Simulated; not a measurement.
**Bi₂Te₃ — electric field gradients**

The cell is a COD entry, atoms as given.

```
Bi Te
1.0
     2.19300    1.26613   10.16567
    -2.19300    1.26613   10.16567
     0.00000   -2.53226   10.16567
Bi Te
2 3
Direct
  0.40000 0.40000 0.40000
  0.60000 0.60000 0.60000
  0.00000 0.00000 0.00000
  0.20950 0.20950 0.20950
  0.79050 0.79050 0.79050
```

Atoms are numbered from 1 in the order listed; like atoms form one site, named after its first atom.

Level of theory: DFT, PBE, plane waves and PAW, scalar-relativistic, 420 eV cutoff, Γ-centred 12×12×12 k-points, Fermi–Dirac smearing 0.02 eV.

V_zz is the principal component of the electric field gradient with the largest magnitude, η = (V_xx − V_yy)/V_zz and C_Q = eQV_zz/h.

²⁰⁹Bi: I = 9/2, Q = -516.0 mb. Quadrupole moments are those of Pyykkö's year-2017 table.

```tsv
site	atoms (order as listed)	first shell	V_zz (10²¹ V/m²)	η	C_Q (MHz)
Bi	1, 2	6 Te at 3.07–3.25 Å	3.03	0.00	-37.8
Te3	3	6 Bi at 3.25 Å	9.93	0.00	–
Te4	4, 5	3 Bi at 3.07 Å, 3 Te at 3.64 Å	0.31	0.00	–
```

An axis of threefold or higher order runs through Bi, Te3 and Te4, so V_zz lies along it and η is zero.

Te has no stable isotope with a ground-state quadrupole moment in the table, so no C_Q is given.

The values hang on the deposited positions: relaxing the atoms moves V_zz on Te4 from 0.31 to -0.19. Spin–orbit coupling is left out, which by the program's warning shifts gradients at and beside heavy atoms such as Bi by some per cent, and by up to a factor of two. With a gap of 0.3 eV on this mesh, the gradients can still move by some per cent as the k-mesh gets denser.

The run took 1.7 min of wall time (1.7 min of CPU time) and 1.2 GiB at its peak, on 1 thread of Intel Xeon Platinum 8259CL CPU @ 2.50GHz (Skylake/Cascade Lake) (x86_64; 16 cores open to the job, memory cap 3.0 GiB, no GPU), a shared host with a load of 0.4 a core.
